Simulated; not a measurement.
ZrS2:
```yaml
crystal:
  lattice:
    - [3.59565, 0.00000, 0.00000]
    - [-1.79783, 3.11393, 0.00000]
    - [0.00000, 0.00000, 5.65255]
  atoms:
    - { symbol: Zr, position: [0.00000, 0.00000, 0.00000] }
    - { symbol: S, position: [0.33333, 0.66667, 0.25676] }
    - { symbol: S, position: [0.66667, 0.33333, 0.74324] }
```

Cartesian axes are those of the cell as given.

Give the high-frequency dielectric tensor and the Born effective charge tensors of the independent atoms from DFPT, the unnamed program at the LDA level (PAW).


ε∞:
```
13.1  0.00  0.00
0.00  13.1  0.00
0.00  0.00  7.49
```
Z* of atom 1 (Zr), rows: field, columns: displacement, in e:
```
7.04  0.00  0.00
0.00  7.04  0.00
0.00  0.00  2.23
```
Z* of atom 2 (S), rows: field, columns: displacement, in e:
```
-3.52   0.00   0.00
 0.00  -3.52   0.00
 0.00   0.00  -1.11
```

Space group P-3m1 (CdI2 type). The LDA relaxation kept the symmetry of its start. No spin polarisation was allowed. A crystal of weakly bound layers computed without a dispersion correction: the cell and the soft elastic constants depend strongly on that. Spin–orbit coupling is left out wherever it is not named.

Potentials: the later of the program's two PAW sets.
